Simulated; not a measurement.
Problem. AlBN₂ (chalcopyrite, space group No. 122) is relaxed with PBEsol (plane waves, PAW). What lattice parameters of the conventional cell result?

Solution. a = 4.088 Å, c = 7.617 Å.

Problem. Give the free coordinates with the occupied sites.

Solution. In one choice of origin and axes:

```json
[
 {"atom": "Al", "site": "4a", "symmetry": "-4..", "x": "0.0000", "y": "0.0000", "z": "0.0000"},
 {"atom": "B", "site": "4b", "symmetry": "-4..", "x": "0.0000", "y": "0.0000", "z": "0.5000"},
 {"atom": "N", "site": "8d", "symmetry": ".2.", "x": "0.2500", "y": "0.1931", "z": "0.3750"}
]
```

Problem. Is it a metal or does it have a gap at this level?

Solution. A gap of 2.69 eV, direct.

Space group I-42d (chalcopyrite). The start of the workflow was typed in or built on a structure type; neither database checked (COD, Materials Project) lists it. Its standing as an ambient phase is unchecked. The PBEsol relaxation kept the symmetry of its start; of distortions, only those at the zone centre were tested.

Potentials: the earlier of the program's two PAW sets. The files were generated under PBE; for other functionals the program regenerates the frozen cores, and for LDA and PBEsol the local potential too.
